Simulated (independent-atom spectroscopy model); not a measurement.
Simulated: angle-resolved photoelectron peak ratio of a uniform film on a substrate, with effective attenuation lengths from TPP-2M inelastic mean free paths (nominal band gaps) corrected for elastic scattering by the single-scattering albedo, Dirac-Hartree-Slater cross sections, magic-angle geometry in the dipole approximation. Angles are from the surface normal. Film Nb (8.55 g/cm³) on MgO (3.58 g/cm³), photon energy 5414.7 eV, peaks Nb 2p3/2 (film) and Mg 1s (substrate).

Attenuation lengths: 3.77 nm for the film peak in the film, 4.94 nm for the substrate peak in the film and 7.19 nm in the substrate.

Problem. The model is R = R∞·[1 − exp(−d/(L_f cos θ))]/exp(−d/(L_s cos θ)), with L_f and L_s the lengths of the film and substrate peaks in the film, and R∞ = 2.863 the ratio of the two bulk signals. How thick is the film?

```csv
emission angle (°),film/substrate ratio
0,0.377
10,0.383
20,0.402
30,0.438
40,0.497
45,0.541
50,0.598
55,0.675
```

Solution. d = 0.48 nm. At normal emission 1 − exp(−d/L_f) = 0.119 and exp(−d/L_s) = 0.907, which gives R ≈ 0.377.
